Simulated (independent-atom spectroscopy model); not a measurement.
## Data sheet for KThCuS₃ from an independent-atom model

Density 4.804 g/cm³ (from a cell in the Crystallography Open Database); formula mass 431 g/mol; mass fractions K 9.1 %, Th 53.8 %, Cu 14.7 %, S 22.3 %.

**Photon attenuation.** Computed as the mass-weighted sum of elemental attenuation coefficients from the Elam tables.

| hν (keV) | μ/ρ (cm²/g) | half-value layer (mm) | photo (%) | coherent (%) | incoherent (%) |
| --- | --- | --- | --- | --- | --- |
| 10.7 | 118.9 | 0.0121 | 97.3 | 2.6 | 0.1 |
| 20 | 57.92 | 0.0249 | 97.1 | 2.7 | 0.2 |
| 30 | 23.35 | 0.0618 | 95.6 | 4.0 | 0.5 |
| 30.3 | 22.75 | 0.0634 | 95.5 | 4.0 | 0.5 |
| 122.1 | 2.305 | 0.626 | 90.7 | 4.4 | 4.8 |
| 140.5 | 1.648 | 0.875 | 88.5 | 4.9 | 6.6 |
| 150 | 1.412 | 1.02 | 87.3 | 5.1 | 7.6 |
| 300 | 0.3166 | 4.56 | 65.4 | 6.4 | 28.2 |
| 511 | 0.1379 | 10.5 | 41.3 | 5.5 | 53.3 |
| 656 | 0.1033 | 14.0 | 31.4 | 4.5 | 64.1 |

**X-ray optical constants.** Calculated from Henke scattering factors for independent atoms, n = 1 − δ + iβ; rough below about 100 eV and near edges. The attenuation length counts photoabsorption alone, and no critical angle is given where β exceeds 0.3 δ.

| hν (eV) | δ | β | attenuation length (μm) | critical angle (°) |
| --- | --- | --- | --- | --- |
| 392.4 | 2.695e-03 | 1.524e-03 | 0.165 | – |
| 595 | 1.414e-03 | 7.142e-04 | 0.232 | – |
| 996 | 5.988e-04 | 2.838e-04 | 0.349 | – |
| 2080 | 1.673e-04 | 3.090e-05 | 1.54 | 1.05 |
| 2293.2 | 1.357e-04 | 2.229e-05 | 1.93 | 0.944 |
| 8047.8 | 1.301e-05 | 1.182e-06 | 10.4 | 0.292 |
| 10900 | 7.122e-06 | 4.902e-07 | 18.5 | 0.216 |
| 22162.9 | 1.728e-06 | 1.034e-07 | 43.1 | 0.107 |

The total electron density is 1.25 per Å³.

**Electron-excited X-ray lines.** Calculated thin-foil intensities (RBEB ionisation, xraylib yields and rates) for an ideal detector. Only a fixed set of main lines is modelled (Kα, Kβ; from Sc Lℓ, Lη, Lα, Lβ1-4,6,15, Lγ1-3; from Gd Mα and Mβ, which are rough), and Siegbahn partners within 80 eV are merged at their weighted mean. Lines under 0.5 % are left out.

Conditions: 300 keV beam, spectrum up to 40 keV.

```
energy (keV)  assignment  relative intensity
       0.811       Cu Lℓ                 2.2
       0.831       Cu Lη                0.51
       0.929    Cu Lα1,2                35.2
       0.949      Cu Lβ1                 9.0
       1.023    Cu Lβ3,4                 1.8
       2.307     S Kα1,2               100.0
       2.464     S Kβ1,3                 6.2
       2.996    Th Mα1,2                66.3
       3.147       Th Mβ                38.8
       3.313     K Kα1,2                35.9
       3.590     K Kβ1,3                 4.1
       8.041    Cu Kα1,2                35.6
       8.905    Cu Kβ1,3                 4.8
      11.118       Th Lℓ                 2.1
      12.809      Th Lα2                 3.5
      12.968      Th Lα1                31.0
      14.970      Th Lβ6                0.53
      15.619   Th Lβ2,15                 7.1
      15.641      Th Lβ4                 1.5
      16.202      Th Lβ1                11.2
      16.426      Th Lβ3                 1.4
      18.980      Th Lγ1                 2.5
```

**Photoelectron survey.** Peak areas are calculated for a homogeneous solid (computed cross sections, dipole angular factors, TPP-2M paths, tabulated binding energies of the elements, no chemical shifts). The TPP-2M gap parameter is set to 0, which shortens the paths if the solid is an insulator. At this photon energy non-dipole terms are ignored and TPP-2M is extrapolated. Listed are full shells bound by more than 14 eV, with kinetic energy above 150 eV and area above 1 % of the strongest (a doublet is listed only if both partners pass the cuts on binding and kinetic energy, and then whole if its stronger partner passes 1 %); Auger lines and the 2s levels of N, O and F are left out, and shallow levels are bands in real solids.

Conditions: photon energy 5414.7 eV, 60° between source and analyser.

```tsv
binding energy (eV)	assignment	relative intensity
16.6	Th 6p3/2	1.4
24.5	Th 6p1/2	0.72
75.1	Cu 3p3/2	1.6
77.3	Cu 3p1/2	0.87
85.4	Th 5d5/2	7.2
92.5	Th 5d3/2	5.5
122.5	Cu 3s	2.5
162.5	S 2p3/2	1.4
163.6	S 2p1/2	0.75
182.0	Th 5p3/2	7.7
229.0	Th 5p1/2	3.8
230.9	S 2s	7.1
290.0	Th 5s	3.2
294.6	K 2p3/2	1.3
297.3	K 2p1/2	0.69
333.1	Th 4f7/2	11.3
342.4	Th 4f5/2	9.2
378.6	K 2s	4.3
675.2	Th 4d5/2	36.2
712.1	Th 4d3/2	27.1
932.7	Cu 2p3/2	11.5
952.3	Cu 2p1/2	6.2
966.4	Th 4p3/2	28.9
1096.7	Cu 2s	14.3
1168.0	Th 4p1/2	13.1
1330.0	Th 4s	9.9
2472.0	S 1s	69.9
3332.0	Th 3d5/2	100.0
3491.0	Th 3d3/2	69.7
3608.4	K 1s	28.5
4046.0	Th 3p3/2	41.5
4830.0	Th 3p1/2	8.7
5182.0	Th 3s	3.3
```
